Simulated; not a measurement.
# Is this Si2BiTe2 stable against decomposition?

These are results of DFT PBE, scalar-relativistic, plane waves, PAW, not measurements. Settings: cutoff 420 eV, Γ-centred meshes spaced at most about 0.3 Å⁻¹, and about 0.25 Å⁻¹ or finer for metals (2π included), Gaussian smearing. No spin polarisation.

Formation energies are uncorrected and refer to the elements' standard structures at the same level.

These are static total energies at zero pressure. No dispersion correction is applied, so the spacing and binding between layers, chains or molecules are poorly described (Bi2Te3 R-3m). Spin–orbit coupling, which can matter for Bi and Te, is left out. In Si2BiTe2 P-3m1 an odd number of electrons in the primitive cell allows no gap without spin; a larger cell or a magnetic state could open one. The reference form of Te is held partly by dispersion forces, which this level lacks.

The competitors are the elements and 8 reference phases of this chemical system (from databases or known types: Bi2Te, Bi2Te3, Bi4Te3, Bi8Te9, BiTe, BiTe3, SiTe, SiTe2), relaxed at the same level; other known phases may be missing.

The candidate was reached from: YbAl2Ge2 type (P-3m1).

```
CELL_PARAMETERS angstrom
4.07633 0.00000 0.00000
-2.03816 3.53020 0.00000
0.00000 0.00000 10.15336
ATOMIC_POSITIONS crystal
Si 0.66667 0.33333 0.53257
Si 0.33333 0.66667 0.46743
Bi 0.00000 0.00000 0.00000
Te 0.66667 0.33333 0.79129
Te 0.33333 0.66667 0.20872
```

Task: Where does it stand against these competitors?

Result: Not stable. Its formation energy is 0.110 eV/atom. The lowest competing mixture at this composition is this:

```json
{"phase": "Si", "space group": "-", "source": "element", "share of atoms": "0.4000", "ΔE_f (eV/atom)": "-0.0007"}
{"phase": "Te", "space group": "-", "source": "element", "share of atoms": "0.1000", "ΔE_f (eV/atom)": "0.000"}
{"phase": "Bi2Te3", "space group": "R-3m (No. 166)", "source": "COD", "share of atoms": "0.5000", "ΔE_f (eV/atom)": "-0.241"}
```

The lowest database cell of Si (-0.0007) lies slightly below the reference, hence the non-zero entry.

The mixture lies at -0.121 eV/atom, and the candidate lies 0.23 eV/atom above it. The candidate matches no cell in the subsets of the Crystallography Open Database and the Materials Project at hand. A phase this far over the hull is unlikely to be made. It holds Si–Si nets (shortest 2.44 Å).
